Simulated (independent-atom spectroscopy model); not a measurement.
Calculated: specular X-ray reflectivity by Parratt recursion with Névot-Croce roughness and Henke factors; no beam divergence or background; θ is the grazing angle of incidence, not 2θ. Photon energy 6930.3 eV (λ = 1.7890 Å).

**Question.** A film of ZnO lies on Si (density 2.33 g/cm³, roughness 0.62 nm). What thickness, density and surface roughness give this curve?

(θ (°), log₁₀ R): (0.100, -0.01), (0.150, -0.01), (0.200, -0.01), (0.250, -0.02), (0.300, -0.03), (0.350, -0.08), (0.400, -0.54), (0.450, -1.06), (0.500, -1.18), (0.550, -2.41), (0.600, -1.73), (0.650, -1.84), (0.700, -2.80), (0.750, -2.53), (0.800, -2.29), (0.850, -2.73), (0.900, -3.76), (0.950, -2.90), (1.000, -2.87), (1.050, -3.50), (1.100, -4.06), (1.150, -3.33), (1.200, -3.41), (1.250, -4.21), (1.300, -4.39), (1.350, -3.78), (1.400, -3.91), (1.450, -4.85), (1.500, -4.77), (1.550, -4.22), (1.600, -4.39), (1.650, -5.44), (1.700, -5.17), (1.750, -4.66), (1.800, -4.85), (1.850, -5.92), (1.900, -5.59), (1.950, -5.11), (2.000, -5.30), (2.050, -6.29)

**Answer.** The curve was made with thickness 25.2 nm, density 5.39 g/cm³ and roughness 0.84 nm. In a fit the fringe spacing fixes the thickness, the fringe contrast, and the critical angle where the film's is the higher one, the density, and the decay at high angle the roughness. Three successive clear minima on this grid, from 1.45° to 1.85°, give λ/(2Δsin θ) ≈ 26 nm without a refraction correction.
